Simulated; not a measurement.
Problem. Name crystals whose computed values (the unnamed program at the PBEsol level (PAW)) fall in these windows: B₀ by P(V) fit (GPa) 190 to 230; Θ_D (K) 300 to 430.

Solution. 

```csv
crystal,B₀ by P(V) fit (GPa),Θ_D (K)
"SnMo2C, P6_3/mmc (Sn on 2d, Mo on 4f, C on 2a)",200,360
"NaPt3O4, Pm-3n (Na on 2a, Pt on 6c, O on 8e)",219,360
"V, bcc (W type)",197,336
"Pd, fcc (Cu type)",205,304
```
Others may fit too.

Typed or built starts, not in the databases checked: SnMo2C, P6_3/mmc (Sn on 2d, Mo on 4f, C on 2a). Standing as an ambient phase not checked: NaPt3O4, Pm-3n (Na on 2a, Pt on 6c, O on 8e). Began spin-polarised and lost the moments: Pd, fcc (Cu type). All cells were relaxed under the symmetry of their starts (and spin orders); stability against distortions was not tested throughout. Named crystals with no word on spin ran without spin polarisation. Scalar-relativistic: spin–orbit coupling is off unless named, which matters more the heavier the elements.

Potentials: the earlier of the program's two PAW sets. The files were generated under PBE; for other functionals the program regenerates the frozen cores, and for LDA and PBEsol the local potential too.
